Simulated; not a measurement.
MgBeS₂:
```yaml
crystal:
  lattice:
    - [3.68216, 0.00000, 0.00000]
    - [-1.84108, 3.18885, 0.00000]
    - [0.00000, 0.00000, 6.19191]
  atoms:
    - { symbol: Be, position: [0.33333, 0.66667, 0.00925] }
    - { symbol: S, position: [0.33333, 0.66667, 0.34449] }
    - { symbol: Mg, position: [0.66667, 0.33333, 0.51085] }
    - { symbol: S, position: [0.66667, 0.33333, 0.90541] }
```

Relaxed with PBEsol. Independent-particle spectrum: no excitons, no local fields, no scissors shift; 0.1 eV broadening; ε₁ of the summed bands alone.

Problem. Tabulate the dielectric function from plane-wave PAW PBEsol.

Solution. 

| E (eV) | ε₁ xx | ε₂ xx | ε₁ zz | ε₂ zz |
|---|---|---|---|---|
| 0.0 | 5.22 | 0.00 | 5.43 | 0.00 |
| 0.4 | 5.24 | 0.00 | 5.44 | 0.00 |
| 0.8 | 5.29 | 0.00 | 5.50 | 0.00 |
| 1.2 | 5.37 | 0.00 | 5.59 | 0.00 |
| 1.6 | 5.49 | 0.00 | 5.72 | 0.00 |
| 2.0 | 5.66 | 0.00 | 5.91 | 0.00 |
| 2.4 | 5.89 | 0.00 | 6.17 | 0.00 |
| 2.8 | 6.21 | 0.00 | 6.52 | 0.00 |
| 3.2 | 6.69 | 0.00 | 7.03 | 0.00 |
| 3.6 | 7.53 | 0.17 | 7.81 | 0.00 |
| 4.0 | 8.48 | 0.50 | 9.29 | 0.25 |
| 4.4 | 9.17 | 2.56 | 11.25 | 1.21 |
| 4.8 | 9.32 | 2.92 | 13.68 | 7.34 |
| 5.2 | 10.40 | 4.71 | 8.24 | 10.12 |
| 5.6 | 9.72 | 8.67 | 7.02 | 7.95 |
| 6.0 | 7.70 | 8.63 | 5.21 | 12.50 |
| 6.4 | 7.49 | 9.38 | 1.19 | 8.65 |
| 6.8 | 4.02 | 13.70 | 3.03 | 8.02 |
| 7.2 | -1.07 | 13.33 | 1.84 | 9.60 |
| 7.6 | -2.65 | 8.51 | -0.54 | 11.36 |
| 8.0 | -1.45 | 7.04 | -2.91 | 7.63 |
| 8.4 | -2.58 | 7.30 | -3.87 | 6.43 |
| 8.8 | -3.18 | 5.35 | -2.97 | 4.30 |
| 9.2 | -2.86 | 4.31 | -2.16 | 3.73 |
| 9.6 | -2.58 | 3.45 | -1.93 | 3.33 |
| 10.0 | -2.36 | 3.17 | -1.92 | 3.43 |
| 10.4 | -2.46 | 2.63 | -2.38 | 3.06 |
| 10.8 | -2.19 | 2.09 | -2.28 | 2.19 |
| 11.2 | -1.85 | 1.85 | -1.91 | 1.85 |
| 11.6 | -1.76 | 1.64 | -1.80 | 1.53 |
| 12.0 | -1.58 | 1.27 | -1.39 | 1.36 |

Problem. From ε at 4.1 eV (xx: 9.01 + 0.73i), find n, k, the normal reflectivity and the absorption coefficient.

Solution. n = 3.00, k = 0.121, R = 25 %, α = 2kE/ħc = 50000 cm⁻¹.

With all bands, ε∞ without local fields is 5.25 (xx = yy), 5.46 (zz). DFPT, with local fields, gives 4.78 (xx = yy), 4.87 (zz).

Space group P3m1. The start of the workflow was typed in or built on a structure type; neither database checked (COD, Materials Project) lists it. Whether it is the stable phase at ambient conditions was not checked. Symmetry was held in the PBEsol relaxation; whether a distortion lowers the energy is not shown. The volume moved by 19 % from the start of the relaxation.

Potentials: the earlier of the program's two PAW sets. The files were generated under PBE; for other functionals the program regenerates the frozen cores, and for LDA and PBEsol the local potential too.
